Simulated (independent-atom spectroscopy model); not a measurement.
k-ratios are calculated against notional pure-element standards by Monte Carlo with 8000 tracks; absorption is included, secondary fluorescence is not, and H to Be give no line.

Q: At 20 keV and take-off angle 40° a compound of density 5.96 g/cm³ gives the k-ratios Sc Kα 0.232, Cd Lα 0.702. It holds only these elements. What is its simplest formula?

A: The composition follows by iterating the matrix correction: ScCd, with mass fractions Sc 28.6 %, Cd 71.4 %. The matrix corrections, mass fraction over k-ratio, are Sc 1.23, Cd 1.02; the escaping fractions of the generated X-rays are Sc 0.71, Cd 0.85.

Run: 0.82 s of CPU time on 1 thread of Intel(R) Xeon(R) Processor @ 2.60GHz (shared host), peak memory 0.87 GiB. The time includes the standards where they had not yet been cached.
